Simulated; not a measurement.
Input:

FeAs2:
```
CELL_PARAMETERS angstrom
      5.30337     0.00000     0.00000
      0.00000     5.98870     0.00000
      0.00000     0.00000     2.88665
ATOMIC_POSITIONS crystal
  Fe 0.00000 0.00000 0.00000
  Fe 0.50000 0.50000 0.50000
  As 0.17902 0.36104 0.00000
  As 0.82098 0.63896 0.00000
  As 0.67902 0.13896 0.50000
  As 0.32098 0.86104 0.50000
```

This is the PBE-relaxed structure. x, y and z are the axes in which the lattice vectors are written.

Question: All from DFT-PBE with PAW potentials, unless another level is named. Predict the formation energy from the elements (no fitted shifts).

Answer: -0.26 eV/atom.

Question: Next, the smallest direct gap on the standard path?

Answer: 0.49 eV.

Question: And the band gap?

Answer: 0.27 eV (indirect).

Question: Next, the valence-band maximum?

Answer: off the standard path, at k = (0.000, 0.484, 0.188).

Question: Predict the conduction-band minimum.

Answer: on the Γ–Z line, 56 % of the way from Γ (k = 0.000, 0.000, 0.281) (2 equivalent valleys).

Space group Pnnm. The first step of the workflow began from a Materials Project structure, measured or hypothetical; the Crystallography Open Database files this formula in space group No. 58, but the cells were not matched. Whether it is the stable phase at ambient conditions was not checked. Symmetry was held in the PBE relaxation; its stability against distortions is not shown here. The run is not spin-polarised. The references are the lowest solids computed at this level, not always the standard phases. Spin–orbit coupling is left out wherever it is not named.

Potentials: the later of the program's two PAW sets.
